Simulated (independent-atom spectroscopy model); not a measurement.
Calculated thin-foil intensities (RBEB ionisation, xraylib yields and rates) for an ideal detector. Only a fixed set of main lines is modelled (Kα, Kβ; from Sc Lℓ, Lη, Lα, Lβ1-4,6,15, Lγ1-3; from Gd Mα and Mβ, which are rough), and Siegbahn partners within 80 eV are merged at their weighted mean. Lines under 0.5 % are left out. Conditions: 200 keV beam, spectrum up to 20 keV.

Question: Which composition gives this spectrum?

```csv
energy (keV),relative intensity
0.525,100.0
1.120,2.2
1.155,0.84
1.282,48.0
1.317,20.3
1.384,2.8
1.405,57.7
1.449,19.7
6.151,2.0
6.944,47.2
7.058,0.56
7.745,3.9
7.811,20.7
7.939,5.4
8.189,8.0
9.088,3.7
9.412,2.3
10.532,39.3
11.724,5.7
```

In this model the signal per atom, relative to the largest, is 0.434 for the peak at 0.525, 0.832 for the peak at 1.282, 1.00 for the peak at 1.405.

A. ErAsO₄
B. Er₂As₂O₅
C. Er₂As₃O₄
D. Er₂AsO₂

Answer: A. Assignments: 0.525 O Kα1,2, 1.120 As Lℓ, 1.155 As Lη, 1.282 As Lα1,2, 1.317 As Lβ1, 1.384 As Lβ3,4, 1.405 Er Mα1,2, 1.449 Er Mβ, 6.151 Er Lℓ, 6.944 Er Lα1,2, 7.058 Er Lη, 7.745 Er Lβ4, 7.811 Er Lβ1, 7.939 Er Lβ3, 8.189 Er Lβ2,15, 9.088 Er Lγ1, 9.412 Er Lγ2,3, 10.532 As Kα1,2, 11.724 As Kβ1,3. Intensity over signal per atom gives O 100.0/0.434 ≈ 230, As 48.0/0.832 ≈ 58, Er 57.7/1.00 ≈ 58, in the ratio 4 : 1 : 1.
